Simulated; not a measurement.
**Question.** Each is relaxed and computed with an electronic-structure code at the r²SCAN level (PAW). Which is the only metal?
(A) LaOF, R-3m (La on 6c, O on 6c, F on 6c)
(B) LaGeRu, P4/nmm (La on 2c, Ge on 2c, Ru on 2a)
(C) CaO, P4/nmm (Ca on 2c, O on 2a)
(D) RuS2, Pa-3 (Ru on 4a, S on 8c)

**Answer.** B, LaGeRu, P4/nmm (La on 2c, Ge on 2c, Ru on 2a). LaGeRu: metal; LaOF: gap 4.67 eV; RuS2: gap 0.89 eV (indirect); CaO: gap 4.06 eV (indirect). Typed or built starts, not in the databases checked: CaO, P4/nmm (Ca on 2c, O on 2a). Not the usual ambient phase: CaO, P4/nmm (Ca on 2c, O on 2a). Standing as an ambient phase not checked: LaGeRu, P4/nmm (La on 2c, Ge on 2c, Ru on 2a); LaOF, R-3m (La on 6c, O on 6c, F on 6c). All cells were relaxed under the symmetry of their starts (and spin orders); stability against distortions was not tested throughout. Rows with no word on spin ran without spin polarisation. Scalar-relativistic: spin–orbit coupling is off unless named, which matters more the heavier the elements.

Potentials: the earlier of the program's two PAW sets. The files were generated under PBE; for other functionals the program regenerates the frozen cores, and for LDA and PBEsol the local potential too.
